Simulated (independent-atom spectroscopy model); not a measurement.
Calculated: angle-resolved photoelectron peak ratio of a uniform film on a substrate, with effective attenuation lengths from TPP-2M inelastic mean free paths (nominal band gaps) corrected for elastic scattering by the single-scattering albedo, Dirac-Hartree-Slater cross sections, magic-angle geometry in the dipole approximation. Angles are from the surface normal. Film AlAs (3.32 g/cm³) on Si (2.33 g/cm³), photon energy 1486.7 eV, peaks As 3p3/2 (film) and Si 2s (substrate).

Attenuation lengths: 2.69 nm for the film peak in the film, 2.68 nm for the substrate peak in the film and 2.75 nm in the substrate.

Problem. The model is R = R∞·[1 − exp(−d/(L_f cos θ))]/exp(−d/(L_s cos θ)), with L_f and L_s the lengths of the film and substrate peaks in the film, and R∞ = 1.079 the ratio of the two bulk signals. How thick is the film?

| emission angle (°) | film/substrate ratio |
| --- | --- |
| 0 | 6.44 |
| 10 | 6.66 |
| 20 | 7.43 |
| 30 | 9.07 |
| 40 | 12.5 |
| 45 | 15.7 |
| 50 | 21.1 |
| 55 | 30.8 |

Solution. d = 5.2 nm. At normal emission 1 − exp(−d/L_f) = 0.855 and exp(−d/L_s) = 0.143, which gives R ≈ 6.44.
